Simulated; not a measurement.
TaRu:
```xyz
2
Lattice="3.1394 0.0000 0.0000 0.0000 3.1394 0.0000 0.0000 0.0000 3.1394" Properties=species:S:1:pos:R:3 pbc="T T T"
Ta     1.5697     1.5697     1.5697
Ru     0.0000     0.0000     0.0000
```

Relaxed with the unnamed program at the PBEsol level (PAW). Indices refer to the conventional cell of Pm-3m, a = b = c = 3.139 Å, α = β = γ = 90.00°.

### Question
Simulate the powder diffraction pattern (Cu Kα, λ = 1.54184 Å; lines above 1 %) up to 2θ = 90°.

### Answer
Simulated powder pattern, Cu Kα, λ = 1.54184 Å (kinematic, ideal powder, no thermal factors, no anomalous dispersion; the 30 strongest lines at most, above 1 %, up to 2θ = 90°):

```csv
2θ (°),d (Å),I/Imax (%),hkl
28.43,3.139,9.1,(100)
40.64,2.220,100,(110)
50.34,1.813,3.0,(111)
58.83,1.570,17,(200)
66.61,1.404,4.3,(210)
73.96,1.282,35,(211)
87.98,1.110,11,(220)
```

The workflow started from a Materials Project entry (that database holds measured and hypothetical structures alike); the Crystallography Open Database files this formula in space group No. 221, but the cells were not matched. Its standing as an ambient phase is unchecked. The cell was relaxed with PBEsol under the symmetry of its start. At this level the phase is mechanically unstable. The run is not spin-polarised. Scalar-relativistic: spin–orbit coupling is off unless named, which matters more the heavier the elements.

Potentials: the later of the program's two PAW sets.
